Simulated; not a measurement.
CmF3 in the BiF3-type structure

Computed with an electronic-structure code (plane waves, PAW, 420 eV cutoff): PBEsol, scalar-relativistic, collinear spin, 10×10×10 k-mesh, Gaussian smearing of 0.05 eV; PAW files: the program's generated set soft_2.

Space group Fm-3m (No. 225). a = 5.672 Å, b = 5.672 Å, c = 5.672 Å, α = 90.00°, β = 90.00°, γ = 90.00°
```json
{"atom": "Cm", "site": "4a", "symmetry": "m-3m", "x": "0.0000", "y": "0.0000", "z": "0.0000"}
{"atom": "F", "site": "4b", "symmetry": "m-3m", "x": "0.5000", "y": "0.0000", "z": "0.0000"}
{"atom": "F", "site": "8c", "symmetry": "-43m", "x": "0.2500", "y": "0.7500", "z": "0.7500"}
```

The cell came from substitution into a structure type; whether the compound takes it is for experiment to say.

Magnetic state: ferromagnetic, site spin moments Cm 6.51 μB.

Task: Which orbitals make up the states within about 0.6 eV of each band edge?

Result: Valence edge: Cm 5f 84 %, F 2p 15 %. Conduction edge: Cm 5f 98 %. Shares are among the projected shells; the gap is 2.98 eV.

Density of states (tetrahedra, averaged over 0.4 eV; states/eV per cell of 4 atoms; energy in eV from the Fermi level; projections on Löwdin-orthogonalised atomic orbitals, summed over sites):

```tsv
E	total	F 2p	Cm 5f up	Cm 5f down	Cm 6d up	Cm 6d down
-6.45	5.1	4.2	0.1	0.0	0.3	0.3
-6.05	4.6	3.9	0.1	0.0	0.2	0.2
-5.65	5.2	4.5	0.2	0.0	0.1	0.1
-5.25	5.9	5.3	0.3	0.1	0.1	0.1
-4.85	4.4	4.1	0.1	0.1	0.0	0.1
-4.45	0.0	0.0	0.0	0.0	0.0	0.0
-4.05	0.0	0.0	0.0	0.0	0.0	0.0
-3.65	1.2	1.0	0.1	0.0	0.0	0.0
-3.25	6.7	5.6	0.8	0.0	0.1	0.1
-2.85	7.2	6.7	0.1	0.1	0.0	0.1
-2.45	0.4	0.0	0.4	0.0	0.0	0.0
-2.05	11.3	0.5	10.7	0.0	0.0	0.0
-1.65	5.8	1.1	4.7	0.0	0.0	0.0
-1.25	0.0	0.0	0.0	0.0	0.0	0.0
-0.85	0.0	0.0	0.0	0.0	0.0	0.0
-0.45	0.0	0.0	0.0	0.0	0.0	0.0
-0.05	0.0	0.0	0.0	0.0	0.0	0.0
0.35	0.0	0.0	0.0	0.0	0.0	0.0
0.75	0.0	0.0	0.0	0.0	0.0	0.0
1.15	0.0	0.0	0.0	0.0	0.0	0.0
1.55	4.6	0.0	0.0	4.5	0.0	0.0
1.95	12.2	0.3	0.0	11.9	0.0	0.0
2.35	0.7	0.0	0.0	0.7	0.0	0.0
2.75	0.0	0.0	0.0	0.0	0.0	0.0
3.15	0.0	0.0	0.0	0.0	0.0	0.0
3.55	0.0	0.0	0.0	0.0	0.0	0.0
3.95	0.1	0.0	0.0	0.0	0.1	0.0
```

Formal charges Cm³⁺, F⁻ leave Cm³⁺ with an open 5f⁷ shell. A part-filled shell gives a gap only if something splits it: here on each such atom exchange fills one spin channel and leaves the other empty, so the half-filled shell acts almost as a closed one, and the gap is 2.98 eV.

Without a U the empty f levels lie too low, so this edge is partly the functional's doing; with a U it could pass to the Cm d band and the gap widen.

Hund's first rule gives Cm³⁺ with 7 f electrons 7 unpaired spins, a spin moment of 7 μB; the run has 6.51 μB on Cm (atomic spheres) and 7.14 f electrons on orthogonalised orbitals. The moment is close to the ion's, so in this run the shell is localised and nearly fully polarised.

Semilocal functionals without a U place occupied f levels too high and empty ones too low, so gaps that touch them come out too small. No spin–orbit coupling, a notable omission for heavy elements. Site moments are of spin, integrated over atomic spheres. No antiparallel order was tried.

The run behind this (4 atoms in its input, 2 SCF iterations) took 6.7 s of wall time on 4 threads (processor not recorded). The program was a development build.
